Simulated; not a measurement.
BeTe:
```cif
data_Be4Te4
_chemical_formula_sum 'Be4 Te4'
_space_group_name_H-M_alt 'F-43m'
_space_group_IT_number 216
_space_group_name_Hall 'F -4 2 3'
_cell_length_a 5.65717
_cell_length_b 5.65717
_cell_length_c 5.65717
_cell_angle_alpha 90.000
_cell_angle_beta 90.000
_cell_angle_gamma 90.000
loop_
_atom_site_label
_atom_site_type_symbol
_atom_site_symmetry_multiplicity
_atom_site_Wyckoff_symbol
_atom_site_fract_x
_atom_site_fract_y
_atom_site_fract_z
_atom_site_occupancy
Be1 Be 4 c 0.25000 0.25000 0.25000 1
Te1 Te 4 b 0.50000 0.50000 0.50000 1
```
(The calculation used a cell of 2 atoms; values per cell refer to that cell.)

Relaxed with r²SCAN.

Task: Decompose the optical modes at the zone centre into irreducible representations, and say which are infrared and Raman allowed.

Result: Point group -43m: Γ_opt = T2. Infrared: T2. Raman: T2.

Task: Assign frequencies (DFPT, the unnamed program at the r²SCAN level (PAW); without the LO–TO term).

Result: T2 455 cm⁻¹.

The r²SCAN relaxation kept the symmetry of its start; of distortions, only those at the zone centre were tested. The volume moved by 29 % from the start of the relaxation. Scalar-relativistic: spin–orbit coupling is off unless named, which matters more the heavier the elements.

Potentials: the later of the program's two PAW sets.
